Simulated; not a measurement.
Mo2CH2O2:
```yaml
crystal:
  lattice:
    - [2.99377, 0.00000, 0.00000]
    - [-1.49688, 2.59268, 0.00000]
    - [0.00000, 0.00000, 41.00000]
  atoms:
    - { symbol: H, position: [0.00000, 0.00000, 0.41114] }
    - { symbol: O, position: [0.00000, 0.00000, 0.43502] }
    - { symbol: Mo, position: [0.66667, 0.33333, 0.47014] }
    - { symbol: C, position: [0.00000, 0.00000, 0.50000] }
    - { symbol: Mo, position: [0.33333, 0.66667, 0.52986] }
    - { symbol: O, position: [0.00000, 0.00000, 0.56498] }
    - { symbol: H, position: [0.00000, 0.00000, 0.58886] }
```
Free-standing layer in the xy plane with vacuum along z and no interaction between images.

In-plane strain on the PBE-relaxed layer, atoms relaxed; the unnamed program at the PBE level (PAW). Strained cells keep their symmetry and size, so buckling under compression is not allowed; words on stability below refer to the unstrained layer.

```
strain x / y (%)  ΔE (meV/atom)  tension xx (N/m)  tension yy (N/m)  thickness (Å)  work function (eV)
----------------  -------------  ----------------  ----------------  -------------  ------------------
-4 / -4                    31.4            -13.04            -13.04           7.44                2.43
-2 / -2                     ___               ___               ___            ___                 ___
-1 / 0                      0.9             -2.39             -0.55           7.30                1.95
0 / 0                       0.0              0.00              0.00           7.29                1.89
1 / 0                       0.8              2.19              0.42           7.27                1.84
2 / 2                       ___               ___               ___            ___                 ___
4 / 4                      27.3              9.46              9.46           7.17                1.75
```

What belongs in the gaps?


- 2 / 2, ΔE (meV/atom): 6.7
- 2 / 2, tension xx (N/m): 4.84
- 2 / 2, tension yy (N/m): 4.84
- 2 / 2, thickness (Å): 7.22
- 2 / 2, work function (eV): 1.75
- -2 / -2, ΔE (meV/atom): 6.9
- -2 / -2, tension xx (N/m): -5.39
- -2 / -2, tension yy (N/m): -5.39
- -2 / -2, thickness (Å): 7.36
- -2 / -2, work function (eV): 2.19

Space group P-3m1 (M2XT2 MXene (hcp sites)-type). The layer was typed in or built on a layer type; whether it exists free-standing was not checked. The PBE relaxation kept the symmetry of its start; whether a distortion lowers the energy is not shown. No spin polarisation was allowed. No Hubbard U is applied. Spin–orbit coupling is left out wherever it is not named.

Potentials: the later of the program's two PAW sets.
